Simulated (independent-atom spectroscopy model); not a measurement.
Simulated for a thin foil from relativistic binary-encounter-Bethe cross sections with tabulated yields, Coster-Kronig feeding and branching; no absorption or detector response. Only a fixed set of main lines is modelled (Kα, Kβ; from Sc Lℓ, Lη, Lα, Lβ1-4,6,15, Lγ1-3; from Gd Mα and Mβ, which are rough), and Siegbahn partners within 80 eV are merged at their weighted mean. Lines under 0.5 % are left out. Conditions: 200 keV beam, spectrum up to 20 keV.

Question: Which composition gives this spectrum?

| energy (keV) | relative intensity |
| --- | --- |
| 1.792 | 0.74 |
| 2.042 | 19.2 |
| 2.124 | 7.9 |
| 2.196 | 1.3 |
| 3.485 | 3.8 |
| 3.780 | 1.3 |
| 3.795 | 1.3 |
| 3.936 | 100.0 |
| 4.221 | 45.0 |
| 4.285 | 33.6 |
| 4.292 | 18.5 |
| 4.371 | 0.81 |
| 4.508 | 14.0 |
| 4.620 | 15.0 |
| 4.690 | 6.0 |
| 4.803 | 6.4 |
| 4.935 | 5.1 |
| 5.065 | 4.0 |
| 5.281 | 2.3 |
| 5.549 | 1.3 |
| 15.691 | 3.4 |
| 15.775 | 6.5 |
| 17.662 | 1.6 |

In this model the signal per atom, relative to the largest, is 1.00 for the peak at 2.042, 0.867 for the peak at 3.936, 0.875 for the peak at 4.285.

A. Cs₃Zr₂I₉
B. Cs₂ZrI₆
C. Cs₂ZrI₁₂
D. Cs₂ZrI₂

Answer: B. Assignments: 1.792 Zr Lℓ, 2.042 Zr Lα1,2, 2.124 Zr Lβ1, 2.196 Zr Lβ3,4, 3.485 I Lℓ, 3.780 I Lη, 3.795 Cs Lℓ, 3.936 I Lα1,2, 4.221 I Lβ1, 4.285 Cs Lα1,2, 4.292 I Lβ3,4, 4.371 I Lβ6, 4.508 I Lβ2,15, 4.620 Cs Lβ1, 4.690 Cs Lβ3,4, 4.803 I Lγ1, 4.935 Cs Lβ2,15, 5.065 I Lγ2,3, 5.281 Cs Lγ1, 5.549 Cs Lγ2,3, 15.691 Zr Kα2, 15.775 Zr Kα1, 17.662 Zr Kβ1,3. Intensity over signal per atom gives Zr 19.2/1.00 ≈ 19, I 100.0/0.867 ≈ 120, Cs 33.6/0.875 ≈ 38, in the ratio 1 : 6 : 2.
